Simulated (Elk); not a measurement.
**Core levels through a slab: Cd (0001), 3 layers**

The slab, cut from the hcp crystal, was relaxed on PAW files and then solved with all electrons (bulk row: 12×12×6 mesh):

```
CELL_PARAMETERS angstrom
3.04938 0.00000 0.00000
-1.52469 2.64084 0.00000
0.00000 0.00000 18.64620
ATOMIC_POSITIONS crystal
Cd 0.00000 0.00000 0.34459
Cd 0.33333 0.66667 0.50000
Cd 0.00000 0.00000 0.65541
```

Level of theory: DFT with PBE, scalar-relativistic, in Elk 11.2.3 (with local patches); a Γ-centred 12×12×1 k mesh, Fermi–Dirac smearing of 0.1 eV, R·Kmax = 7, lmax = 8, sphere radii Cd 2.60 bohr, no spin polarisation. all-electron APW+lo with Dirac cores.

The cell is 1×1, so reconstructions are forbidden, and in slabs of four or five layers the relaxations can be far larger than at a real surface. Elk's basis wasn't converged run by run.

Kohn–Sham Cd 3d5/2 levels count as depth below the Fermi level.

```tsv
atom	height (Å)	level (eV)	sphere charge (e)
Cd1	0.00	387.49	46.570
Cd2	2.90	387.55	46.595
bulk	–	387.75	46.602
```

What work function follows from the Coulomb potential in the vacuum?

4.06 eV.

With half a 3d5/2 hole on the outer or on the middle atom of every cell, what is the shift of the outer atom?

+0.02 eV (transition-state eigenvalues; 402.36 against 402.34 eV), where the ground-state levels alone give -0.06 eV. The difference, +0.08 eV, is the final state's part, for a whole layer of holes. The hole is shared by both spins, which puts the absolute values above those of a spin-polarised hole, and the one-sided hole has no dipole correction.

Cost: 4 timed runs behind this (inputs of 2 to 3 atoms) needed 7.7 to 29 s of wall time each, on 2 threads of Intel Xeon Platinum 8488C (Sapphire Rapids). Launch command: `OMP_NUM_THREADS=2 elk`. The hosts were shared with other jobs.
